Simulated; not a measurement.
Monolayer Ge (buckled pentagonal (penta-graphene)-type, P-42_1m in the vacuum cell, 6 atoms) is relaxed with r²SCAN+D4 (plane waves, PAW). What in-plane lattice and thickness result?

a = 5.573 Å; 2.51 Å between the outermost nuclei.

Electronic character: metallic. Work function: 4.76 eV. Gap with spin–orbit coupling: none.

The layer was typed in or built on a layer type; whether it exists free-standing was not checked. The cell was relaxed with r²SCAN+D4 under the symmetry of its start; its stability against distortions is not shown here. Spin–orbit coupling is left out wherever it is not named.

Potentials: the later of the program's two PAW sets.
